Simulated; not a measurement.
Two-dimensional SnO, first-principles data

SnO:
```yaml
crystal:
  lattice:
    - [3.82844, 0.00000, 0.00000]
    - [0.00000, 3.82844, 0.00000]
    - [0.00000, 0.00000, 41.00000]
  atoms:
    - { symbol: Sn, position: [0.50000, 0.00000, 0.46987] }
    - { symbol: Sn, position: [0.00000, 0.50000, 0.41274] }
    - { symbol: O, position: [0.50000, 0.50000, 0.44134] }
    - { symbol: O, position: [0.00000, 0.00000, 0.44134] }
    - { symbol: Sn, position: [0.50000, 0.00000, 0.58726] }
    - { symbol: Sn, position: [0.00000, 0.50000, 0.53013] }
    - { symbol: O, position: [0.50000, 0.50000, 0.55866] }
    - { symbol: O, position: [0.00000, 0.00000, 0.55866] }
```
Free-standing layer in the xy plane with vacuum along z and no interaction between images.

Method: DFT-PBE+D3(BJ) with PAW potentials. Lattice and atoms are relaxed at this level; other levels are named.

### Structure

* **In-plane lattice**: a = 3.828 Å
* **Distance between the outermost nuclei**: 7.16 Å

### Electronic structure

Band gap: 1.05 eV (indirect)
Valence-band maximum: on the M–Γ line, 83 % of the way from M
Conduction-band minimum: at M
Ionisation potential (Kohn–Sham): 4.52 eV
Electron affinity (Kohn–Sham): 3.48 eV
Electron effective mass, in the valley at M, along x or y: band 1: 0.36 mₑ; band 2: 0.36 mₑ (the two bands are degenerate at M; along the diagonals one is heavier and the other lighter)
Gap with spin–orbit coupling: 1.04 eV

Space group P4/nmm (bilayer, started AA). The layer was typed in or built on a layer type; whether it exists free-standing was not checked. The cell was relaxed with PBE+D3(BJ) under the symmetry of its start; its stability against distortions is not shown here. Spin–orbit coupling is left out wherever it is not named.

Potentials: the later of the program's two PAW sets.
